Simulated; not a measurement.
V₂NS₂:
```yaml
crystal:
  lattice:
    - [3.07204, 0.00000, 0.00000]
    - [-1.53602, 2.66047, 0.00000]
    - [0.00000, 0.00000, 37.00000]
  atoms:
    - { symbol: S, position: [0.33333, 0.66667, 0.42929] }
    - { symbol: V, position: [0.66667, 0.33333, 0.47180] }
    - { symbol: N, position: [0.00000, 0.00000, 0.50000] }
    - { symbol: V, position: [0.33333, 0.66667, 0.52820] }
    - { symbol: S, position: [0.66667, 0.33333, 0.57071] }
```
The layer is periodic in x and y and isolated along z.

Relaxed with PBE. Special points in fractions of this cell's reciprocal vectors: Γ (0.000, 0.000, 0.000); M (0.500, 0.000, 0.000); K (0.333, 0.333, 0.000).

**Question.** List the band energies nearest the Fermi level at these points for plane-wave PAW PBE.

**Answer.** In eV from the Fermi level; about four levels below and three above (degenerate sets whole), none deeper than 8.9 eV; points with the same levels are listed once.

| k | below | above |
|---|---|---|
| Γ | -1.72 -1.72 -1.20 -1.20 -0.47 | 0.15 0.15 0.54 0.54 |
| M | -2.86 -2.17 -2.14 -1.67 | 0.51 0.65 0.98 |
| K | -3.32 -3.32 -0.11 -0.11 | 0.06 1.16 1.16 |

Space group P-3m1 (M2XT2 MXene (fcc sites)-type). The layer was typed in or built on a layer type; whether it exists free-standing was not checked. The PBE relaxation kept the symmetry of its start; its stability against distortions is not shown here. The workflow began spin-polarised and lost its moments.

Potentials: the later of the program's two PAW sets.
